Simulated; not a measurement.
hypothetical Ir (diamond)

```xyz
4
Lattice="0.0000 5.5062 5.5062 2.7531 2.7531 5.5062 2.7531 2.7531 0.0000" Properties=species:S:1:pos:R:3 pbc="T T T"
Ir     4.1296     9.6358     9.6358
Ir     4.1296     6.8827     6.8827
Ir     2.7531     8.2592     8.2592
Ir     2.7531     5.5062     5.5062
```

The atoms are displaced by Q × the pattern below (from a DFPT mode at X = (0.5, 0.5, 0.0), largest move 1; Q in Å), at fixed cell. It is one choice among 2 degenerate patterns. (q is in reciprocal vectors of the primitive cell; the cell shown is doubled to hold the pattern.)

| atom | x | y | z |
|---|---|---|---|
| Ir1 | 0.000 | 1.000 | 0.000 |
| Ir2 | 0.000 | -1.000 | 0.000 |
| Ir3 | 1.000 | 0.000 | 0.000 |
| Ir4 | -1.000 | 0.000 | 0.000 |

All values below come from PBEsol (plane waves to 420 eV, PAW, scalar-relativistic). k mesh 15×15×15 (Γ-centred), Fermi-Dirac smearing 0.05 eV. The energy includes the smearing's −TS. With partly filled bands, energies and forces of such displacements shift with the k mesh and the smearing. Ir is run without spin polarisation. Ir was placed on the diamond prototype; in this space group it isn't among the measured cells at hand, so it is a hypothetical phase, unless it forms under other conditions; the measured ambient cells at hand have space group No. 225. Ir was relaxed with its symmetry unable to fall. Spin-orbit coupling is left out, though Ir is heavy. The zero of ΔE is the undisplaced structure.

Q: What ΔE (eV/cell) and −dE/dQ from forces (eV/Å) does the calculation give at Q (Å) = -0.090, -0.030, 0.090, 0.120, 0.180?

A: 
```json
[
 {"Q (Å)": "-0.090", "ΔE (eV/cell)": "0.0067", "−dE/dQ from forces (eV/Å)": "0.162"},
 {"Q (Å)": "-0.030", "ΔE (eV/cell)": "0.0006", "−dE/dQ from forces (eV/Å)": "0.044"},
 {"Q (Å)": "0.090", "ΔE (eV/cell)": "0.0067", "−dE/dQ from forces (eV/Å)": "-0.162"},
 {"Q (Å)": "0.120", "ΔE (eV/cell)": "0.0125", "−dE/dQ from forces (eV/Å)": "-0.224"},
 {"Q (Å)": "0.180", "ΔE (eV/cell)": "0.0313", "−dE/dQ from forces (eV/Å)": "-0.415"}
]
```

(For displaced atoms, the force is minus the slope of the energy, and its curvature is a force constant, which sets phonon frequencies.)
